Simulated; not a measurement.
The relaxed structure here is a generated cell of Cd: the first start was made by placing the elements on the sites of a structure type, and the end was not matched to a known phase here, so it may be hypothetical. Known forms of Cd include space group No. 194.

One stationary structure of Cd. Space group I4/mmm (No. 139), AFLOW prototype A_tI2_139_a (A_a). These are r2SCAN (plane waves to 500 eV, PAW, scalar-relativistic) values and carry that method's errors.

```cif
data_Cd2
_chemical_formula_sum 'Cd2'
_space_group_name_H-M_alt 'I4/mmm'
_space_group_IT_number 139
_space_group_name_Hall '-I 4 2'
_cell_length_a 3.90954
_cell_length_b 3.90954
_cell_length_c 2.91347
_cell_angle_alpha 90.000
_cell_angle_beta 90.000
_cell_angle_gamma 90.000
loop_
_atom_site_label
_atom_site_type_symbol
_atom_site_symmetry_multiplicity
_atom_site_Wyckoff_symbol
_atom_site_fract_x
_atom_site_fract_y
_atom_site_fract_z
_atom_site_occupancy
Cd1 Cd 2 a 0.00000 0.00000 0.00000 1
```
(The calculation used a cell of 1 atom; values per cell refer to that cell.)

For Cd, the volume per atom is 22.27 Å³ and the band gap comes out as no gap (metallic). The density of states at the Fermi level comes out as about 0.29 states/eV/atom (0.05 eV Fermi–Dirac broadening, 20×20×20 k-mesh) and the shortest distances comes out as Cd–Cd 2.91 Å. The k-mesh is 20×20×20.

No spin polarisation in the result.

The run could not lose the symmetry of its start, so the end can be a saddle point.

It was reached from a disturbed copy of a Pm-3m (No. 221) cell (AFLOW prototype A_cP1_221_a (A_h)), against which it lies -0.15 eV/atom.
